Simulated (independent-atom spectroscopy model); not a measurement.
Model calculation of the specular X-ray reflectivity by Parratt recursion with Névot-Croce roughness and Henke factors; no beam divergence or background; θ is the grazing angle of incidence, not 2θ. Photon energy 8047.8 eV (λ = 1.5406 Å).

Question: A film of CeO₂ lies on Si (density 2.33 g/cm³, roughness 0.87 nm). What thickness, density and surface roughness give this curve?

(θ (°), log₁₀ R): (0.100, -0.04), (0.150, -0.06), (0.200, -0.08), (0.250, -0.12), (0.300, -0.19), (0.350, -0.37), (0.400, -0.90), (0.450, -1.46), (0.500, -1.33), (0.550, -1.63), (0.600, -2.29), (0.650, -2.25), (0.700, -2.08), (0.750, -2.27), (0.800, -2.77), (0.850, -2.98), (0.900, -2.73), (0.950, -2.73), (1.000, -3.01), (1.050, -3.42), (1.100, -3.36), (1.150, -3.22), (1.200, -3.30), (1.250, -3.58), (1.300, -3.82), (1.350, -3.74), (1.400, -3.68), (1.450, -3.79), (1.500, -4.01), (1.550, -4.15), (1.600, -4.11), (1.650, -4.11), (1.700, -4.22), (1.750, -4.38), (1.800, -4.47), (1.850, -4.47), (1.900, -4.50), (1.950, -4.60), (2.000, -4.72), (2.050, -4.79), (2.100, -4.82), (2.150, -4.87), (2.200, -4.96), (2.250, -5.05), (2.300, -5.12), (2.350, -5.16), (2.400, -5.22), (2.450, -5.30), (2.500, -5.38), (2.550, -5.44), (2.600, -5.50), (2.650, -5.56), (2.700, -5.64), (2.750, -5.71), (2.800, -5.77), (2.850, -5.84), (2.900, -5.90), (2.950, -5.97), (3.000, -6.04), (3.050, -6.11)

Answer: The curve was made with thickness 17.7 nm, density 7.07 g/cm³ and roughness 0.38 nm. In a fit the fringe spacing fixes the thickness, the fringe contrast, and the critical angle where the film's is the higher one, the density, and the decay at high angle the roughness. Three successive clear minima on this grid, from 1.05° to 1.55°, give λ/(2Δsin θ) ≈ 18 nm without a refraction correction.
